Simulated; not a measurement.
The relaxed structure here is a generated cell of Cd: the first start was made by a random draw of sites in a space group, and the end was not matched to a known phase here, so it may be hypothetical. Known forms of Cd include space group No. 194.

A relaxed structure of Cd. Method: PBEsol (plane waves to 420 eV, PAW, scalar-relativistic).

```
CELL_PARAMETERS angstrom
     -3.97897     3.97897     1.46555
      3.97897    -3.97897     1.46555
      3.97897     3.97897    -1.46555
ATOMIC_POSITIONS crystal
  Cd 0.87500 0.62500 0.25000
  Cd 0.37500 0.62500 0.75000
  Cd 0.37500 0.62500 0.25000
  Cd 0.37500 0.12500 0.75000
```

Find the space group and the Wyckoff positions (tolerance 0.01 Å).

Space group I4₁/amd, origin choice 1 (No. 141); a = 7.9579 Å, b = 7.9579 Å, c = 2.9311 Å, α = 90.00°, β = 90.00°, γ = 90.00°

```csv
atom,site,symmetry,x,y,z
Cd,8d,.2/m.,0.2500,0.0000,0.3750
```

Give the shortest distances between elements (the closest pairs, up to four, under 3.6 Å).

Cd–Cd 2.91 Å.

| Item | Value |
|---|---|
| Volume per atom | 23.20 Å³ |
| Density | 8.04 g/cm³ |
| Band gap | no gap (metallic) |
| Density of states at the Fermi level | about 0.37 states/eV/atom (0.05 eV Fermi–Dirac broadening, 17×17×17 k-mesh) |

No spin polarisation in the result.

The run could not lose the symmetry of its start: the end is stationary, and may be a saddle point rather than a minimum.

All atoms sit on sites fixed by symmetry, so only the cell could relax.
